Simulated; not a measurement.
One compound in many structure types

Relaxing one composition in several structure types shows which are competitive, which pressure would favour, and how volume and gap change with structure.

The reference row is HfSi2, Cmcm oS12. The reference is the lowest phase computed, which need not be the stable form in nature.

### Data

Methods, by column: energy: PBE, total energy at 0 K with the change to a 700 eV cutoff added (comparable within one formula alone); volume per atom: PBE, relaxed cell; gap: PBE; bulk modulus: PBE, equation-of-state fit.

The figures follow from the printed values by these rules: ΔE = E − E_ref; ΔV = V − V_ref; temperature scale ΔE/k_B = 11.605 K/meV × ΔE.

```csv
crystal,E (eV/atom),V (Å³/atom),gap (eV),B₀ (GPa),ΔE (meV/atom),ΔV (Å³/atom),ΔE/k_B (K)
"HfSi2, Cmcm oS12, reference",−5664.891,16.38,0.00,127,0.0,0.00,0
"HfSi2, fluorite",−5664.084,20.41,0.00,86.7,807.0,4.03,9400
"HfSi2, AlB2 type, P6/mmm",−5664.480,16.52,0.00,120,411.0,0.14,4800
"HfSi2, MoSi2 or CaC2 type",−5664.653,16.17,0.00,132,238.0,−0.21,2800
```

Model phases, started by placing the elements on a structure type or from a typed cell, with no claim that they are known: HfSi2, fluorite; HfSi2, AlB2 type, P6/mmm; HfSi2, MoSi2 or CaC2 type. No gap (0.00) means none at this level, which can close a small real gap. Spin–orbit coupling is left out unless named.

### Worked example

Worked for HfSi2, fluorite:

ΔE = 1000 × (−5664.084 − (−5664.891)) = 807.0 meV/atom; ΔV = 20.41 − 16.38 = 4.03 Å³/atom; ΔE/k_B: 11.605 × 807.0 = 9400 K.

### Result

In order of ΔE, lowest first: HfSi2, Cmcm oS12 (0.0 ± 5.0), HfSi2, MoSi2 or CaC2 type (238.0 ± 5.0), HfSi2, AlB2 type, P6/mmm (411.0 ± 5.0), HfSi2, fluorite (807.0 ± 5.0). The ± follows from allowances picked for this note (energy 0.004 eV/atom, 3 meV/atom on the figure itself), carried to first order and added in quadrature, each row's own inputs moving alone; ≈ joins neighbours closer than their two ± added in quadrature.

Denser than the reference, so favoured by pressure; with fixed volumes the enthalpies cross at P ≈ 0.1602 ΔE/|ΔV|: HfSi2, MoSi2 or CaC2 type 0.1602 × 238.0/0.21 = 180 GPa. Each is against the reference alone, so another phase may come first, and differences in compressibility move them.

### Caveats

Vibrational free energy is left out, and phases that were not computed could lie lower. Rows are a sample of the computed phases of this formula. Limits of the draw: a spread of over 30 meV/atom, none over 0.9 eV/atom above the reference, within 8 meV/atom of the lowest or within 3 meV/atom of a neighbour. As a rule kept out of such tables: 4f compounds, open-shell compounds run without a Hubbard term, cells found unstable in the tests at hand, cells close to a higher symmetry, and runs set to a pressure or over 12 % in volume from the crystal's fullest run.
